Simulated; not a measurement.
A run. Input:

Input:
```yaml
crystal:
  lattice:
    - [8.42306, 0.0, 0.0]
    - [0.0, 2.92836, 0.0]
    - [0.0, 0.0, 3.45933]
  atoms:
    - { symbol: Ti, position: [0.1221, 0.25, 0.1277] }
    - { symbol: Ti, position: [0.3779, 0.75, 0.6277] }
    - { symbol: Ti, position: [0.8779, 0.75, 0.8723] }
    - { symbol: Ti, position: [0.6221, 0.25, 0.3723] }
    - { symbol: C, position: [0.8495, 0.25, 0.5023] }
    - { symbol: C, position: [0.6505, 0.75, 0.0023] }
    - { symbol: C, position: [0.1505, 0.75, 0.4977] }
    - { symbol: C, position: [0.3495, 0.25, 0.9977] }
kpoints:
  mp_grid: { grid: [3, 8, 7] }
hamiltonian:
  xc: r2scan
  pseudopotentials: { kind: paw }
scf:
  occupations: { method: gaussian, width: 0.05 }
relax:
  f_tol: 0.02
  max_steps: 150
  cell: {}
output: { eigenvalues: true }
```

Output (shortened):

```
Pseudopotential: Ti, paw, valence charge 12
Pseudopotential: C, paw, valence charge 4
Functional definition: r2SCAN
Crystal: 8 atoms, lattice volume = 85.327 Å³
Basis set: ecut = 500 eV, 2189 PW (Γ), exchange–correlation on 256×96×108 points (64 copies of the dense FFT grid, shifted against one another)
Bands: 40, of which v1, the nominal top of the filled ones, is band 32 counted from 1 (31 counted from 0)
Symmetry: 8 space group operations
Space group: Pnma (ITA 62), of the structure as read, at distance tolerance 4.4e-5 Å
k-points: 40 of 168
SCF 1 converged in 8 iterations: F = -11022.286970 eV  dr2 = 1.09e-8
relax step   1: F+E_penalty+E_count = -11022.28697037 eV  Δ(F+E_penalty+E_count) = +0.000e0 eV  max|allowed force component| = 2.502e0 eV/Å  Δτ_max = 0.0000 Å  P = +16.271 GPa  Ω = 85.327 Å³  (8 SCF iters, dr2 threshold 1.00e-7 eV, accepted)
Crystal: 8 atoms, lattice volume = 86.926 Å³
Basis set: ecut = 500 eV, 2203 PW (Γ), exchange–correlation on 256×96×108 points (64 copies of the dense FFT grid, shifted against one another)
the search or the solves at the SCF's close seem to have found levels that the self-consistency loop had missed (the run counts 3) …
SCF 2 converged in 7 iterations: F = -11025.747155 eV  dr2 = 6.02e-7
relax step   2: F+E_penalty+E_count = -11025.74715527 eV  Δ(F+E_penalty+E_count) = -3.460e0 eV  max|allowed force component| = 2.742e0 eV/Å  Δτ_max = 0.1073 Å  P = +5.071 GPa  Ω = 86.926 Å³  energy of the carried Pulay correction = -8.792e-4 eV  (7 SCF iters, …
Crystal: 8 atoms, lattice volume = 85.458 Å³
Basis set: ecut = 500 eV, 2157 PW (Γ), exchange–correlation on 256×96×108 points (64 copies of the dense FFT grid, shifted against one another)
SCF 3 converged in 7 iterations: F = -11028.078856 eV  dr2 = 7.26e-8
relax step   3: F+E_penalty+E_count = -11028.07885638 eV  Δ(F+E_penalty+E_count) = -2.332e0 eV  max|allowed force component| = 2.534e0 eV/Å  Δτ_max = 0.1278 Å  P = -0.427 GPa  Ω = 85.458 Å³  energy of the carried Pulay correction = -7.272e-5 eV  (7 SCF iters, …
Crystal: 8 atoms, lattice volume = 82.077 Å³
Basis set: ecut = 500 eV, 2097 PW (Γ), exchange–correlation on 256×96×108 points (64 copies of the dense FFT grid, shifted against one another)
the search or the solves at the SCF's close seem to have found levels that the self-consistency loop had missed (the run counts 1) …
SCF 4 converged in 8 iterations: F = -11029.783346 eV  dr2 = 5.99e-8
relax step   4: F+E_penalty+E_count = -11029.78334641 eV  Δ(F+E_penalty+E_count) = -1.704e0 eV  max|allowed force component| = 1.522e0 eV/Å  Δτ_max = 0.1944 Å  P = +2.338 GPa  Ω = 82.077 Å³  energy of the carried Pulay correction = +1.839e-3 eV  (8 SCF iters, …
Crystal: 8 atoms, lattice volume = 81.413 Å³
Basis set: ecut = 500 eV, 2081 PW (Γ), exchange–correlation on 256×96×108 points (64 copies of the dense FFT grid, shifted against one another)
SCF 5 converged in 7 iterations: F = -11030.969850 eV  dr2 = 6.49e-7
relax step   5: F+E_penalty+E_count = -11030.96985019 eV  Δ(F+E_penalty+E_count) = -1.187e0 eV  max|allowed force component| = 1.113e0 eV/Å  Δτ_max = 0.2000 Å  P = +1.233 GPa  Ω = 81.413 Å³  energy of the carried Pulay correction = +2.223e-3 eV  (7 SCF iters, …
Crystal: 8 atoms, lattice volume = 80.818 Å³
Basis set: ecut = 500 eV, 2071 PW (Γ), exchange–correlation on 256×96×108 points (64 copies of the dense FFT grid, shifted against one another)
SCF 6 converged in 8 iterations: F = -11031.925521 eV  dr2 = 4.40e-8
relax step   6: F+E_penalty+E_count = -11031.92552066 eV  Δ(F+E_penalty+E_count) = -9.557e-1 eV  max|allowed force component| = 4.778e-1 eV/Å  Δτ_max = 0.2000 Å  P = +1.065 GPa  Ω = 80.818 Å³  energy of the carried Pulay correction = +2.570e-3 eV  (8 SCF …
Crystal: 8 atoms, lattice volume = 81.043 Å³
Basis set: ecut = 500 eV, 2087 PW (Γ), exchange–correlation on 256×96×108 points (64 copies of the dense FFT grid, shifted against one another)
SCF 7 converged in 8 iterations: F = -11032.064722 eV  dr2 = 3.68e-8
relax step   7: F+E_penalty+E_count = -11032.06472238 eV  Δ(F+E_penalty+E_count) = -1.392e-1 eV  max|allowed force component| = 4.789e-2 eV/Å  Δτ_max = 0.0928 Å  P = +0.092 GPa  Ω = 81.043 Å³  energy of the carried Pulay correction = +2.439e-3 eV  (8 SCF …
Crystal: 8 atoms, lattice volume = 81.067 Å³
SCF 8 converged in 4 iterations: F = -11032.066484 eV  dr2 = 7.17e-7
relax step   8: F+E_penalty+E_count = -11032.06648380 eV  Δ(F+E_penalty+E_count) = -1.761e-3 eV  max|allowed force component| = 1.682e-3 eV/Å  Δτ_max = 0.0071 Å  P = +0.002 GPa  Ω = 81.067 Å³  energy of the carried Pulay correction = +2.425e-3 eV  (4 SCF …
Crystal: 8 atoms, lattice volume = 81.068 Å³
SCF 9 converged in 4 iterations: F = -11032.066589 eV  dr2 = 1.79e-8
relax step   9: F+E_penalty+E_count = -11032.06658935 eV  Δ(F+E_penalty+E_count) = -1.055e-4 eV  max|allowed force component| = 6.094e-4 eV/Å  Δτ_max = 0.0001 Å  P = +0.003 GPa  Ω = 81.068 Å³  energy of the carried Pulay correction = +2.424e-3 eV  (4 SCF …
Crystal: 8 atoms, lattice volume = 81.068 Å³
Basis set: ecut = 500 eV, 2087 PW (Γ), exchange–correlation on 256×96×96 points (64 copies of the dense FFT grid, shifted against one another)
SCF 10 converged in 6 iterations: F = -11032.065444 eV  dr2 = 4.28e-11
relax step  10: F+E_penalty+E_count = -11032.06544350 eV  Δ(F+E_penalty+E_count) = +1.146e-3 eV  max|allowed force component| = 6.319e-4 eV/Å  Δτ_max = 0.0000 Å  P = -0.009 GPa  Ω = 81.068 Å³  stress off target by 2.88e-2 GPa  SCF on the basis re-selected at …
SCF converged after 6 iterations
Free energy (F): -11032.065444 eV
Harris-Foulkes:  -11032.065444 eV  (|F-HF|=4.00e-11)
Internal energy: -11032.063881 eV  (E = F + TS)
E sigma→0 (E₀):  -11032.064662 eV
Entropy (-TS):   -0.001562 eV (-0.195 meV/atom)
Fermi energy:    14.720615 eV
--- Per-component energies (eV) ---
  E_band       = -501.073937
  E_kinetic    = 1452.069796
  E_local      = -3084.989994  (includes V_loc(G=0)·N_el)
  E_nonlocal   = 123.363444
  E_hartree    = 1249.851600
  E_xc         = -569.595458
  E_vxc        = -803.450966  (∫ρ·V_xc dr)
  E_paw        = -4624.126773  (= ΣΔE_a)
  E_vpaw       = -737.702097  (= ΣTr[D̂ρ^β])
  E_aug_tail   = 0.000402  (compensation charges beyond the density's cutoff)
  E_vtau       = 49.932258  (kinetic-family band-sum trace: ∫τ·v_τ [+ j·A + Jᵃ·Aᵃ] dr)
  E_ewald      = -5577.523975
  E_core_change = -1.112924  (= ΣΔE_core)
  E_smearing   = -0.001562  (= −TS)
  E_closure    = 0.000000  (closes the sum)
  Σ components = -11032.065444   (vs F -11032.065444, Δ=0.00e0)
--- Forces (eV/Å), atoms counted from 1 ---
  atom   1  Ti    -0.00010854     0.00000000    -0.00063193
  atom   2  Ti     0.00010854     0.00000000    -0.00063193
  atom   3  Ti     0.00010854     0.00000000     0.00063193
  atom   4  Ti    -0.00010854     0.00000000     0.00063193
  atom   5  C      0.00011409     0.00000000    -0.00024638
  atom   6  C     -0.00011409     0.00000000    -0.00024638
  atom   7  C     -0.00011409     0.00000000     0.00024638
  atom   8  C      0.00011409     0.00000000     0.00024638
  max |Σ_I F_I| component: 1.63e-19 eV/Å
--- Stress (GPa, compression-positive) ---
        0.017901       0.000000       0.000000
        0.000000      -0.015614       0.000000
        0.000000       0.000000      -0.028759
  P = ⅓ Tr σ = -0.0088 GPa (-0.088 kbar)
--- Band table (eV; the first three rows and the last of 40) ---
  k-point 0: bands = ["-44.2072", "-44.1568", "-44.1568", "-44.1062", "-19.6182", "-19.4075", "-19.4074", "-19.3471", "-19.3463", "-19.2598", "-19.2598", "-19.2591", "-19.2591", "-19.1725", "-19.1721", "-19.1715", "1.5395", "3.0668", "3.0668", "3.8543", …
  k-point 1: bands = ["-44.1976", "-44.1521", "-44.1521", "-44.1065", "-19.5916", "-19.4643", "-19.4643", "-19.3903", "-19.3305", "-19.2518", "-19.2518", "-19.2487", "-19.2487", "-19.2344", "-19.1890", "-19.1734", "1.8530", "3.3462", "3.3462", "4.0557", …
  k-point 2: bands = ["-44.1731", "-44.1415", "-44.1415", "-44.1100", "-19.5834", "-19.5834", "-19.5196", "-19.4820", "-19.3760", "-19.2903", "-19.2406", "-19.2354", "-19.2354", "-19.2310", "-19.2310", "-19.1814", "2.7066", "4.0916", "4.0916", "4.4968", …
  k-point 39: bands = ["-44.1083", "-44.1083", "-44.1082", "-44.1082", "-19.5933", "-19.5933", "-19.5488", "-19.5488", "-19.4193", "-19.4193", "-19.3712", "-19.3712", "-19.3366", "-19.3366", "-19.3351", "-19.3351", "4.0126", "4.0126", "4.3248", "4.3248", …
--- Relaxed structure (9 steps of the walk, 9 accepted, 1 SCFs on fresh bases) ---
  F+E_penalty+E_count = -11032.06544350 eV   max|allowed force component| = 6.319e-4 eV/Å   (the final SCF, on the basis selected at the relaxed cell)
  cell:  # Å, volume = 81.0681 Å³
    - [8.640187562208162, 0.0, 0.0]
    - [0.0, 3.062055037651875, 0.0]
    - [0.0, 0.0, 3.0641758503698298]
  atoms:
    - { symbol: Ti, position: [0.12500058406883313, 0.25000000000000006, 0.2500183519753003] }
    - { symbol: Ti, position: [0.3749994159311668, 0.75, 0.7500183519753003] }
    - { symbol: Ti, position: [0.8749994159311668, 0.75, 0.7499816480246997] }
    - { symbol: Ti, position: [0.625000584068833, 0.25000000000000006, 0.2499816480246997] }
    - { symbol: C, position: [0.874999152804711, 0.25000000000000006, 0.24999789696041425] }
    - { symbol: C, position: [0.625000847195289, 0.75, -0.2500021030395858] }
    - { symbol: C, position: [0.12500084719528887, 0.75, 0.7500021030395858] }
    - { symbol: C, position: [0.37499915280471113, 0.25000000000000006, 1.2500021030395856] }
```

Cost: roughly 4 core-minutes on shared cores.

The r²SCAN relaxation held the start's Pnma symmetry and ended in TiC's rock-salt structure (ideally Fm-3m), but for a slight orthorhombic strain of the cell, most likely left by the coarse, uneven k-mesh. No spin polarisation was allowed.

Potentials: the later of the program's two PAW sets.

The program is a plane-wave DFT code.
